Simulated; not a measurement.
Input:

NaNbO$_{3}$:
```
NaNbO3
1.0
    5.52321     0.00000     0.00000
    0.00000     7.77494     0.00000
    0.00000     0.00000     5.45993
Na Nb O
4 4 12
Direct
  0.47578   0.25000   0.99579
  0.97578   0.25000   0.50421
  0.52422   0.75000   0.00421
  0.02422   0.75000   0.49579
  0.00000   0.00000   0.00000
  0.50000   0.50000   0.50000
  0.00000   0.50000   0.00000
  0.50000   0.00000   0.50000
  0.01316   0.25000   0.06742
  0.51316   0.25000   0.43258
  0.98684   0.75000   0.93258
  0.48684   0.75000   0.56742
  0.28639   0.53452   0.21274
  0.78639   0.96548   0.28726
  0.71361   0.03452   0.78726
  0.21361   0.46548   0.71274
  0.71361   0.46548   0.78726
  0.21361   0.03452   0.71274
  0.28639   0.96548   0.21274
  0.78639   0.53452   0.28726
```

This is the PBEsol-relaxed structure. x, y and z are the axes in which the lattice vectors are written.

### Question
All from the unnamed program at the PBEsol level (PAW), unless another level is named. Estimate the Young's modulus.

### Answer
211 GPa.

### Question
Next, the elastic constants (relaxed ions, GPa)?

### Answer
C11 = 233, C22 = 264, C33 = 222, C12 = 76.3, C13 = 74.2, C23 = 36.4, C44 = 80.9, C55 = 101, C66 = 82.6.

Space group Pnma. The cell was relaxed with PBEsol under the symmetry of its start. No spin polarisation was allowed.

Potentials: the later of the program's two PAW sets.
